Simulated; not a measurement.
## Calculated with an electronic-structure code: CuHS4, relaxation

Input:

```yaml
crystal:
  lattice:
    - [5.694445, 0.0, 0.0]
    - [0.884078, 7.008086, 0.0]
    - [-0.254581, -0.151795, 5.899883]
  atoms:
    - { symbol: H, position: [0.02117, 0.17347, 0.25421] }
    - { symbol: H, position: [0.97883, 0.82653, 0.74579] }
    - { symbol: Cu, position: [0.4953, 0.6601, 0.2453] }
    - { symbol: Cu, position: [0.5047, 0.3399, 0.7547] }
    - { symbol: S, position: [0.249, 0.3519, 0.4239] }
    - { symbol: S, position: [0.751, 0.6481, 0.5761] }
    - { symbol: S, position: [0.2162, 0.8811, 0.4276] }
    - { symbol: S, position: [0.7838, 0.1189, 0.5724] }
    - { symbol: S, position: [0.7362, 0.3801, 0.097] }
    - { symbol: S, position: [0.2638, 0.6199, 0.903] }
    - { symbol: S, position: [0.779, 0.9073, 0.0502] }
    - { symbol: S, position: [0.221, 0.0927, 0.9498] }
kpoints:
  mp_grid: { grid: [3, 3, 3], shift: [0.5, 0.5, 0.5] }
magnetization:
  spin_polarized: false
scf:
  occupations: { method: fermi_dirac }
  lower_state_search: "off"
hamiltonian:
  pseudopotentials: { kind: paw }
  xc: pbesol
basis:
  ecutwfc: 420
  fft_grid_basis: typed
relax:
  max_steps: 40
  cell: { p_target: 0.0 }
  f_tol: 0.03
output:
  forces: true
  stress: true
  eigenvalues: true
  populations: true
  elf: true
  write_potential: true
  volumetric_format: npy
  dos:
    e_range: [-12, 8]
    de: 0.05
    projected: { site_lists: { Cu: [Cu], H: [H], S: [S] } }
  write_density: true
  bader: false
checkpoint:
  read: saved_state
```

Launch command:

```bash
dft run input.yaml --threads 2 --pin off --max-ram 2560MiB --backend cpu --events-out ev --progress --plain --runs-dir out
```

Origin of the cell: a known structure type with other elements, at an estimated volume, so it need not be a known compound.

The smearing width isn't typed, so it takes its default of 0.1 eV.

The saved state is a converged single point of the same cell.

What it printed, in part:

```
Pseudopotentials: kind: paw
Pseudopotential: H, paw, valence charge 1, recommended cutoff 420 eV (normal), H.paw
Pseudopotential: Cu, paw, valence charge 19, recommended cutoff 420 eV (normal), Cu.paw
Pseudopotential: S, paw, valence charge 6, recommended cutoff 420 eV (normal), S.paw
Functional definition: PBEsol
  exchange = pbesol_x
  correlation = pbesol_c
Crystal: 12 atoms, lattice volume = 235.448 Å³
Basis set: ecut = 420 eV, 4593 PW (Γ), exchange–correlation on 80×96×80 points (8 copies of the dense FFT grid, shifted against one another)
Bands: 56, of which v1, the nominal top of the filled ones, is band 44 counted from 1 (43 counted from 0)
Symmetry: 2 space group operations
Space group: P-1 (ITA 2), of the structure as read, at distance tolerance 6.2e-5 Å
k-points: 14 of 27
[… 9 lines left out …]
Initial density: read from a saved state, or passed on in memory by an earlier SCF of this step, an earlier step, the calling program or the single point that the run made first
Functional: x = pbesol(κ = 0.804, μ = 0.123457), c = pbesol(β = 0.046)
SCF iter   1: F=—  HF=-20276.565494 eV  Δρ=1.03e-3  dr2=7.48e-3
SCF iter   2: F=—  HF=-20276.565541 eV  Δρ=5.42e-4  dr2=2.27e-3
SCF iter   3: F=—  HF=-20276.565545 eV  Δρ=9.03e-5  dr2=5.56e-5
SCF iter   4: F=—  HF=-20276.565698 eV  Δρ=2.54e-5  dr2=2.20e-6
SCF iter   5: F=—  HF=-20276.565698 eV  Δρ=1.97e-5  dr2=6.92e-7
SCF iter   6: F=—  HF=-20276.565698 eV  Δρ=9.07e-6  dr2=1.58e-7
SCF iter   7: F=-20276.565698 eV  HF=-20276.565698 eV  Δρ=2.44e-6  dr2=1.70e-8
relax step   1: F+E_penalty+E_count = -20276.565698 eV  Δ(F+E_penalty+E_count) = +0.000e0 eV  max|allowed force component| = 7.818e-1 eV/Å  Δτ_max = 0.0000 Å  P = -13.454 GPa  Ω = 235.448 Å³ […]
relax step   2: F+E_penalty+E_count = -20279.020950 eV  Δ(F+E_penalty+E_count) = -2.455e0 eV  max|allowed force component| = 8.901e-1 eV/Å  Δτ_max = 0.0799 Å  P = -10.284 GPa  Ω = 207.102 Å³ […]
relax step   3: F+E_penalty+E_count = -20280.952138 eV  Δ(F+E_penalty+E_count) = -1.931e0 eV  max|allowed force component| = 1.397e0 eV/Å  Δτ_max = 0.1603 Å  P = -3.429 GPa  Ω = 184.843 Å³  e […]
relax step   4: F+E_penalty+E_count = -20282.541117 eV  Δ(F+E_penalty+E_count) = -1.589e0 eV  max|allowed force component| = 1.181e0 eV/Å  Δτ_max = 0.1953 Å  P = +3.696 GPa  Ω = 173.966 Å³  e […]
relax step   5: F+E_penalty+E_count = -20283.405205 eV  Δ(F+E_penalty+E_count) = -8.641e-1 eV  max|allowed force component| = 3.437e0 eV/Å  Δτ_max = 0.1955 Å  P = +7.212 GPa  Ω = 173.262 Å³ […]
relax step   6: F+E_penalty+E_count = -20284.386491 eV  Δ(F+E_penalty+E_count) = -9.813e-1 eV  max|allowed force component| = 8.887e-1 eV/Å  Δτ_max = 0.1951 Å  P = +0.675 GPa  Ω = 181.917 Å³ […]
relax step   7: F+E_penalty+E_count = -20285.222051 eV  Δ(F+E_penalty+E_count) = -8.356e-1 eV  max|allowed force component| = 1.255e0 eV/Å  Δτ_max = 0.2000 Å  P = +2.391 GPa  Ω = 186.129 Å³ […]
[… 27 lines left out …]
relax step  35: F+E_penalty+E_count = -20287.718916 eV  Δ(F+E_penalty+E_count) = -2.800e-3 eV  max|allowed force component| = 3.419e-2 eV/Å  Δτ_max = 0.0130 Å  P = +0.012 GPa  Ω = 221.045 Å³ […]
relax step  36: F+E_penalty+E_count = -20287.721074 eV  Δ(F+E_penalty+E_count) = -2.158e-3 eV  max|allowed force component| = 2.706e-2 eV/Å  Δτ_max = 0.0148 Å  P = +0.010 GPa  Ω = 220.440 Å³ […]
relax step  37: F+E_penalty+E_count = -20287.721617 eV  Δ(F+E_penalty+E_count) = -5.427e-4 eV  max|allowed force component| = 1.436e-2 eV/Å  Δτ_max = 0.0065 Å  P = +0.001 GPa  Ω = 220.116 Å³ […]
relax step  38: F+E_penalty+E_count = -20287.773950 eV  Δ(F+E_penalty+E_count) = -5.233e-2 eV  max|allowed force component| = 1.640e-2 eV/Å  Δτ_max = 0.0000 Å  P = +0.368 GPa  Ω = 220.116 Å³  stress off target by 9.72e-1 GPa […]
relax step  39: F+E_penalty+E_count = -20287.807532 eV  Δ(F+E_penalty+E_count) = -3.358e-2 eV  max|allowed force component| = 1.301e-1 eV/Å  Δτ_max = 0.0507 Å  P = +0.080 GPa  Ω = 219.484 Å³ […]
relax step  40: F+E_penalty+E_count = -20287.816966 eV  Δ(F+E_penalty+E_count) = -9.434e-3 eV  max|allowed force component| = 3.325e-1 eV/Å  Δτ_max = 0.0851 Å  P = +0.439 GPa  Ω = 217.849 Å³ […]
Error: variable-cell relaxation did not converge after 40 `relax_step` rows, as none of its last 1 fresh-basis SCF(s) at a relaxed cell met both thresholds with a finite energy. The last miss […]
SCF 40 converged in 12 iterations: F = -20287.816966 eV  dr2 = 1.15e-11
Step failed. What follows is not a result of the run: it is the report of the last solve that finished, which converged after 12 SCF iterations.
Free energy (F): -20287.816966 eV
Harris-Foulkes:  -20287.816966 eV  (|F-HF|=3.64e-12)
Internal energy: -20287.728520 eV  (E = F + TS)
E sigma→0 (E₀):  -20287.772743 eV
Entropy (-TS):   -0.088447 eV (-7.371 meV/atom)
Fermi energy:    6.189594 eV
[… 25 lines left out …]
  atom   9  S      0.332525    -0.160893    -0.021073
  atom  10  S     -0.332525     0.160893     0.021073
  atom  11  S      0.017730    -0.150739     0.059781
  atom  12  S     -0.017730     0.150739    -0.059781
  max |Σ_I F_I| component: 0.00e0 eV/Å
--- Stress (GPa, compression-positive) ---
        0.819381      -0.402898       0.049737
       -0.402898       0.347780       0.188300
        0.049737       0.188300       0.042777
  P = ⅓ Tr σ = 0.4033 GPa (4.033 kbar)
End of that report.
```

No converged result was reached.

Caveats: no moments, though an odd count or open d shells may carry them; the k mesh is coarse if the cell is a metal.

The run took 10 min on 2 threads of Arm Neoverse N1 (shared host), peak memory 0.63 GiB, from a saved density.
